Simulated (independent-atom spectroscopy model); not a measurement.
# YTh₄O₁₀: X-ray optical constants

Material: YTh₄O₁₀, density 8.958 g/cm³ (from a DFT-relaxed cell). Computed refractive index n = 1 − δ + iβ (Henke tables, independent atoms, no near-edge structure). The attenuation length counts photoabsorption alone, and no critical angle is given where β exceeds 0.3 δ.

Input settings:

```yaml
task: "optics"
elements: ["Y", "Th", "O"]
counts: [1, 4, 10]
density: 8.958   # g/cm^3
photon_energy: [439.0, 524.9, 2700.0, 2984.3, 4510.8, 9251.7, 12398.4, 17479.3]   # eV
```

```
hν (eV)          δ          β  attenuation length (μm)  critical angle (°)
    439  2.337e-03  1.380e-03                    0.163                   –
  524.9  1.699e-03  1.382e-03                    0.136                   –
   2700  1.648e-04  3.150e-05                     1.16                1.04
 2984.3  1.311e-04  2.246e-05                     1.47               0.928
 4510.8  6.642e-05  1.859e-05                     1.18               0.660
 9251.7  1.719e-05  1.633e-06                     6.53               0.336
12398.4  9.470e-06  5.637e-07                     14.1               0.249
17479.3  4.652e-06  4.011e-07                     14.1               0.175
```

The total electron density is 2.20 per Å³.
